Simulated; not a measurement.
A starting guess for Pd:

```xyz
1
Lattice="2.5449 0.0000 0.0000 0.0000 2.5449 0.0000 0.0000 0.0000 2.5449" Properties=species:S:1:pos:R:3 pbc="T T T"
Pd     0.0000     0.0000     0.0000
```

What pressure does PBE in a plane-wave PAW code find here?

11.9 GPa.

Cell and atoms are relaxed under the start's symmetry. What changes?

The volume grows by 8.3 % and the energy changes by -47 meV/atom; space group Pm-3m. Structure at the end of this first relaxation, on a coarse k-mesh:
```xyz
1
Lattice="2.6132 0.0000 0.0000 0.0000 2.6132 0.0000 0.0000 0.0000 2.6132" Properties=species:S:1:pos:R:3 pbc="T T T"
Pd     0.0000     0.0000     0.0000
```

A made-up cell: these elements were put on the sites of a structure type; neither database checked (COD, Materials Project) lists it. It is not the phase usual at ambient conditions (space group No. 225). Symmetry was held in the PBE relaxation; its stability against distortions is not shown here. No spin polarisation was allowed.

Potentials: the earlier of the program's two PAW sets.
